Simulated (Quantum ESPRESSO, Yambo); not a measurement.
**Quasiparticle gap of Rb2O at -1.5 % isotropic strain**

Space group R-3m, hexagonal axes (No. 166); a = 4.6343 Å, b = 4.6343 Å, c = 11.5043 Å, α = 90.00°, β = 90.00°, γ = 120.00°

```
atom  site  symmetry       x       y       z
----  ----  --------  ------  ------  ------
O       3a       -3m  0.0000  0.0000  0.0000
Rb      6c        3m  0.0000  0.0000  0.2499
```
(The calculation used a cell of 3 atoms; values per cell refer to that cell.)

The PBEsol cell relaxed from Materials Project entry mp-753746 was given an isotropic strain of -1.5 % on all lattice vectors, and the atoms were relaxed again.

Starting point: PBEsol (pw.x of Quantum ESPRESSO, ONCV potentials, scalar-relativistic). G0W0 in Yambo: 4×4×4 Γ-centred k mesh, 133 bands and a 7 Ry block in the screening, 133 bands in G with the Bruneval-Gonze terminator, plasmon pole fitted at 27.2 eV.

```json
{
  "PBEsol gap along the band path": "1.64 eV",
  "PBEsol gap between the mesh's edge points (F → Γ)": "1.64 eV",
  "G0W0 gap between the same points": "2.81 eV",
  "PBEsol smallest direct gap on the mesh (at Γ)": "2.44 eV",
  "G0W0 direct gap at that point": "3.71 eV"
}
```

```json
[
 {"k point": "Γ", "band": "VB", "E PBEsol (eV)": "-0.80", "E QP (eV)": "-1.72", "shift (eV)": "-0.92", "Z": "0.77"},
 {"k point": "Γ", "band": "CB", "E PBEsol (eV)": "1.64", "E QP (eV)": "1.99", "shift (eV)": "0.35", "Z": "0.86"},
 {"k point": "L", "band": "VB", "E PBEsol (eV)": "-0.30", "E QP (eV)": "-1.19", "shift (eV)": "-0.89", "Z": "0.77"},
 {"k point": "L", "band": "CB", "E PBEsol (eV)": "3.57", "E QP (eV)": "4.06", "shift (eV)": "0.50", "Z": "0.85"},
 {"k point": "F", "band": "VB", "E PBEsol (eV)": "0.00", "E QP (eV)": "-0.82", "shift (eV)": "-0.82", "Z": "0.76"},
 {"k point": "F", "band": "CB", "E PBEsol (eV)": "2.68", "E QP (eV)": "3.17", "shift (eV)": "0.49", "Z": "0.86"}
]
```

Energies count from the PBEsol valence-band maximum.

Convergence of the G0W0 settings was not tested.

The structure is a Materials Project entry; no match was found in the copy of COD used, and its stability was not checked.
